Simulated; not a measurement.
TlBr (CsCl type), relaxed and computed with several functionals (plane waves, PAW).

```
functional  a (Å)  gap (eV)  ΔH_f (eV/atom)  electron conductivity mass (mₑ)
----------  -----  --------  --------------  -------------------------------
PBE+D3(BJ)  3.980      1.86           -0.84                             0.20
PBE           [?]       [?]             [?]                              [?]
LDA         3.839      1.36           -0.75                             0.15
```

Complete the blanks.


- PBE, a (Å): 4.053
- PBE, gap (eV): 1.99
- PBE, ΔH_f (eV/atom): -0.84
- PBE, electron conductivity mass (mₑ): 0.22

All cells were relaxed under the symmetry of their starts (and spin orders); stability against distortions was not tested throughout. Spin–orbit coupling is left out wherever it is not named.

Potentials: the later of the program's two PAW sets.

The program is a plane-wave DFT code.

Formation energies count from the lowest solids of the elements computed at the same level, not from gases.
